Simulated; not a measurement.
**How far is this CuNi2 from the hull?**

Theory: DFT PBE, scalar-relativistic, plane waves, PAW. All cells share a 420 eV cutoff and Γ-centred k meshes spaced at most about 0.3 Å⁻¹ (about 0.25 or finer for metals, 2π included). Spin is collinear.

Formation energies are uncorrected and refer to the elements' standard structures at the same level.

All energies are static (0 K, no zero-point motion). Another magnetic order may lie lower.

The competitors are the elements and 3 reference phases of this chemical system (from databases or known types: Cu3Ni, CuNi, CuNi3), relaxed at the same level; other known phases may be missing.

The candidate was reached from: Cu and Ni ordered on hcp sites.

```
CELL_PARAMETERS angstrom
4.33547 0.00000 0.00000
-2.16774 3.75463 0.00000
0.00000 0.00000 4.13708
ATOMIC_POSITIONS crystal
Cu 0.66667 0.33333 0.00000
Cu 0.33333 0.66667 0.00000
Ni 0.00000 0.00000 0.00000
Ni 0.00000 0.32778 0.50000
Ni 0.67222 0.67222 0.50000
Ni 0.32778 0.00000 0.50000
```

Question: Into what would it decompose?

Answer: Its formation energy is 0.052 eV/atom. The lowest competing mixture at this composition is this:

```json
{"phase": "Cu", "space group": "-", "source": "element", "share of atoms": "0.3333", "ΔE_f (eV/atom)": "-0.0001"}
{"phase": "Ni", "space group": "-", "source": "element", "share of atoms": "0.6667", "ΔE_f (eV/atom)": "-0.0004"}
```

The lowest database cells of Cu (-0.0001) and Ni (-0.0004) lie slightly below the reference, hence the non-zero entries.

The mixture lies at 0.000 eV/atom, and the candidate lies 52 meV/atom above it (53 meV/atom from unrounded values). The candidate matches no cell in the subsets of the Crystallography Open Database and the Materials Project at hand. It is metastable at best. Whether it is a true minimum wasn't tested by phonons. It carries parallel moments up to 0.5 μB.
